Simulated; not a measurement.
A starting guess for Au:

```yaml
crystal:
  lattice:
    - [0.00000, 2.04000, 2.04000]
    - [2.04000, 0.00000, 2.04000]
    - [2.04000, 2.04000, 0.00000]
  atoms:
    - { symbol: Au, position: [0.00000, 0.00000, 0.00000] }
```

Question: What pressure does the unnamed program at the r²SCAN+D4 level (PAW) find here?

Answer: 3.5 GPa.

Question: Cell and atoms are relaxed under the start's symmetry. What changes?

Answer: The volume grows by 2.1 % and the energy changes by -4 meV/atom; space group Fm-3m. Structure at the end of this first relaxation, on a 14×14×14 k-mesh:
```yaml
crystal:
  lattice:
    - [0.00000, 2.05403, 2.05403]
    - [2.05403, 0.00000, 2.05403]
    - [2.05403, 2.05403, 0.00000]
  atoms:
    - { symbol: Au, position: [0.00000, 0.00000, 0.00000] }
```

The cell was relaxed with r²SCAN+D4 under the symmetry of its start. The pairwise dispersion correction was not fitted to metals. Scalar-relativistic: spin–orbit coupling is off unless named, which matters more the heavier the elements.

Potentials: the later of the program's two PAW sets.
